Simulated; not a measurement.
An input:

Input:
```yaml
crystal:
  lattice:
    - [2.1875555018, 1.2629857578, 3.8458522906]
    - [-2.1875555018, 1.2629857578, 3.8458522906]
    - [0.0, -2.5259715156, 3.8458522906]
  atoms:
    - { symbol: Sb, position: [0.2326803138, 0.2326803138, 0.2326803138] }
    - { symbol: Sb, position: [0.7673196862, 0.7673196862, 0.7673196862] }
kpoints:
  mp_grid: { grid: [11, 11, 11] }
  band_path:
    path:
      - [[0.0, 0.0, 0.0], [0.5, 0.5, 0.5], [0.7614347311, 0.2385652689, 0.5]]  # Γ-T-H_2
      - [[0.5, -0.2385652689, 0.2385652689], [0.5, 0.0, 0.0], [0.0, 0.0, 0.0], [0.3692826344, -0.3692826344, 0.0]]  # H_0-L-Γ-S_0
      - [[0.6307173656, 0.0, 0.3692826344], [0.5, 0.0, 0.5], [0.0, 0.0, 0.0]]  # S_2-F-Γ
    npoints: 16
basis: { xc_grid: 2 }
hamiltonian:
  xc: pbe
  pseudopotentials: { paw: { folder: ./paw }, kind: paw }
scf:
  n_extra_bands: 8
  convergence: { dr2_threshold: 0.0000000001 }
  occupations: { method: gaussian, width: 0.05 }
checkpoint: { write: metal.run }
output:
  forces: true
  stress: true
  eigenvalues: true
  cutoff_correction: 700 eV
  dos:
    e_range: [-15.0, 12.0]
    de: 0.05
    nscf_kmesh: { grid: [17, 17, 17] }
    projected: { site_lists: { cell: [Sb] } }
```

Question: How many symmetry operations and irreducible k-points will the run report?

Answer: 12 operations, 146 of 1331 k-points.

Question: With a cutoff of 420 eV, how many plane waves at Γ?

Answer: 1273.

It took very roughly 50 core-seconds on shared server cores.

Space group R-3m (A7 (α-As type)). The cell was relaxed with PBE under the symmetry of its start. Spin–orbit coupling is left out wherever it is not named.

Potentials: the earlier of the program's two PAW sets.

The program is a plane-wave DFT code.
